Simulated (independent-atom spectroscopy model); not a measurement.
Simulated: specular X-ray reflectivity by Parratt recursion with Névot-Croce roughness and Henke factors; no beam divergence or background; θ is the grazing angle of incidence, not 2θ. Photon energy 8047.8 eV (λ = 1.5406 Å).

Q: A film of Ti lies on GaN (density 6.15 g/cm³, roughness 0.55 nm). What thickness, density and surface roughness give this curve?

(θ (°), log₁₀ R): (0.100, -0.03), (0.150, -0.04), (0.200, -0.07), (0.250, -0.12), (0.300, -0.26), (0.350, -1.54), (0.400, -1.26), (0.450, -1.45), (0.500, -1.83), (0.550, -2.40), (0.600, -2.97), (0.650, -2.76), (0.700, -2.57), (0.750, -2.58), (0.800, -2.74), (0.850, -3.05), (0.900, -3.48), (0.950, -3.70), (1.000, -3.49), (1.050, -3.35), (1.100, -3.35), (1.150, -3.48), (1.200, -3.73), (1.250, -4.06), (1.300, -4.20), (1.350, -4.06), (1.400, -3.94), (1.450, -3.92), (1.500, -4.02), (1.550, -4.22), (1.600, -4.47), (1.650, -4.59), (1.700, -4.52), (1.750, -4.42), (1.800, -4.40), (1.850, -4.47), (1.900, -4.62), (1.950, -4.81), (2.000, -4.92), (2.050, -4.89), (2.100, -4.83), (2.150, -4.81), (2.200, -4.86), (2.250, -4.97), (2.300, -5.11), (2.350, -5.20), (2.400, -5.22), (2.450, -5.19), (2.500, -5.18), (2.550, -5.22), (2.600, -5.30), (2.650, -5.40), (2.700, -5.47), (2.750, -5.51), (2.800, -5.51), (2.850, -5.51), (2.900, -5.54), (2.950, -5.60), (3.000, -5.67), (3.050, -5.74)

A: The curve was made with thickness 12.2 nm, density 4 g/cm³ and roughness 0.21 nm. In a fit the fringe spacing fixes the thickness, the fringe contrast the density (the film is lighter than the substrate, whose critical angle can dominate), and the decay at high angle the roughness. Three successive clear minima on this grid, from 1.65° to 2.4°, give λ/(2Δsin θ) ≈ 12 nm without a refraction correction.
